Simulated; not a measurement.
SnSe:
```cif
data_SeSn
_chemical_formula_sum 'Sn1 Se1'
_space_group_name_H-M_alt 'P 1'
_space_group_IT_number 1
_cell_length_a 4.25321
_cell_length_b 4.25321
_cell_length_c 4.25321
_cell_angle_alpha 60.000
_cell_angle_beta 60.000
_cell_angle_gamma 60.000
loop_
_space_group_symop_operation_xyz
  'x, y, z'
loop_
_atom_site_label
_atom_site_type_symbol
_atom_site_fract_x
_atom_site_fract_y
_atom_site_fract_z
_atom_site_occupancy
Sn1 Sn 0.00000 0.00000 0.00000 1
Se1 Se 0.50000 0.50000 0.50000 1
```

The unnamed program at the r²SCAN level (PAW) gives no gap without spin–orbit coupling.

Question: What happens when spin–orbit coupling is switched on?

Answer: A gap of about 0.23 eV opens (the smaller of those on the k-mesh and on the standard path; no search for the edges was made).

Space group Fm-3m (rock salt). The workflow started from a Materials Project entry (that database holds measured and hypothetical structures alike); the Crystallography Open Database files this formula in space group No. 225, but the cells were not matched. It is not the phase usual at ambient conditions (space group No. 62). Symmetry was held in the r²SCAN relaxation; its stability against distortions is not shown here.

Potentials: the later of the program's two PAW sets.
